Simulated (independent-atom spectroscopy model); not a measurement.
Simulated: refractive index n = 1 − δ + i β from Henke atomic scattering factors, independent atoms; the tables cover 30 eV to 30 keV.

The intended calculation: Dy₆InCo₂, density 8.988 g/cm³, photon energy 22162.9 eV.

Problem. This was typed. What does the program do?

```yaml
formula: Dy2InCo6
density: 8.988   # g/cm3
photon_energy: 22162.9   # eV
```

Solution. It runs and returns δ = 3.285e-06, β = 9.997e-08. The atom counts were typed in reverse order, Dy₂InCo₆ for Dy₆InCo₂. The sound input gives δ = 3.126e-06 and β = 1.240e-07.
